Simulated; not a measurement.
## HgS (cinnabar type, space group P3_221): map of one atom of the cell

Relaxed HgS (cinnabar type, space group P3_221):

```xyz
6
Lattice="4.4649 0.0000 0.0000 -2.2325 3.8667 0.0000 0.0000 0.0000 9.7582" Properties=species:S:1:pos:R:3 pbc="T T T"
Hg     3.4345     0.0000     6.5055
Hg    -1.7172     2.9743     3.2527
Hg     0.5152     0.8924     0.0000
S      1.9953     0.0000     1.6264
S     -0.9976     1.7280     8.1319
S      1.2348     2.1388     4.8791
```

In this cell atom 3 (Hg, nearest neighbour S at 2.373 Å; its periodic images, 4.5 Å or more away, move with it) is moved by u·(1.000, 0.000, 0.000) + v·(0.000, 1.000, 0.000); the rest is frozen.

Level of theory: PBE (plane waves to 420 eV, PAW, scalar-relativistic). k mesh 7×7×3 (Γ-centred), Fermi-Dirac smearing 0.05 eV. E stands for the smeared free energy. Fu and Fv are the components of the force on the atom. HgS was relaxed with its symmetry unable to fall. Spin-orbit coupling is left out, though Hg is heavy. The relaxed volume of HgS is well above the measured one; the method has no dispersion term. ΔE is measured from the undisplaced structure. Axes are in Å.

ΔE (meV/cell), with u across and v down:

```csv
v \ u,-0.590,-0.393,-0.197,0.000,0.197,0.393,0.590
-0.590,591,381,344,562,1118,2074,3431
-0.393,657,310,159,276,721,1531,2686
-0.197,906,380,85,73,376,1000,1903
0.000,1360,620,156,0,152,586,1239
0.197,1979,1008,369,69,79,341,779
0.393,2646,1464,671,250,140,264,533
0.590,3184,1867,978,478,286,310,460
```

Fv (eV/Å), with u across and v down:

```tsv
v \ u	-0.590	-0.393	-0.197	0.000	0.197	0.393	0.590
-0.590	0.05	0.64	1.13	1.55	2.00	2.57	3.38
-0.393	-0.76	0.04	0.70	1.30	1.96	2.83	4.04
-0.197	-1.79	-0.78	0.02	0.73	1.49	2.47	3.78
0.000	-2.80	-1.64	-0.75	0.00	0.76	1.70	2.90
0.197	-3.40	-2.24	-1.37	-0.68	0.00	0.80	1.77
0.393	-3.22	-2.30	-1.63	-1.10	-0.58	0.03	0.76
0.590	-2.10	-1.69	-1.41	-1.16	-0.85	-0.45	0.05
```

Derived quantities:

| Quantity | Value |
|---|---|
| Principal force constants in the plane (five-point differences of the forces) | 1.6 and 10.2 eV/Å² |
| Softest direction at the centre | 60° from u towards v |
| Centre of the map | a minimum |
| Lowest place on the grid | u = 0.000 Å, v = 0.000 Å (0 meV/cell) |
| Highest place on the grid | u = 0.590 Å, v = -0.590 Å (3431 meV/cell) |

The 49 points together took very roughly 40 core-minutes.

(A displaced cell: forces are minus the slopes of the energy, force constants its curvatures, and phonons follow from these.)
